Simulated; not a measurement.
Volume from PBE minus that from PBEsol (% of the latter), each on its own relaxed cell (plane waves, PAW; no spin–orbit coupling, no Hubbard U), over 14 phases of the class «oxides of main-group metals» (taken widely: CdO and the non-metal oxide SiCO4 are counted in): what sign and size do you expect?

Mean 3.8 %, median 3.7 %, mean absolute 3.8 %; eight in ten lie between 2.5 and 4.9 %, and 100 % are above zero.

Some cases that may be named, with their rank among the 14 from the lowest: MgO, rock salt 2.8 % (rank 3); Mg3SnO, anti-perovskite 3.0 % (rank 4); SiCO4, I-4 (Si on 2a, C on 2c, O on 8g) 3.1 % (rank 5); CdO, rock salt 5.0 % (rank 13); SnO, zinc blende 5.8 % (rank 14).

The phases are those computed here (of each formula those with measured values and the lowest at some level), not a balanced benchmark, and neither functional is the truth. Pairs that end in unlike spin orders or unlike minima (c/a over 6 % apart, 30 % for weakly bound crystals), magnets with 4f shells, solids of gases and phases set aside for tests are left out.

Typed or built starts, not in the databases checked: Mg3SnO, anti-perovskite; SiCO4, I-4 (Si on 2a, C on 2c, O on 8g); SnO, zinc blende. Not the usual ambient phase: SnO, zinc blende; SiCO4, which is no stable compound at ambient pressure. Unstable at this level: SnO, zinc blende with PBEsol. All cells were relaxed under the symmetry of their starts (and spin orders); stability against distortions was not tested throughout. Spin–orbit coupling is left out wherever it is not named.

Potentials: the earlier of the program's two PAW sets. The files were generated under PBE; for other functionals the program regenerates the frozen cores, and for LDA and PBEsol the local potential too.

The program is a plane-wave DFT code.
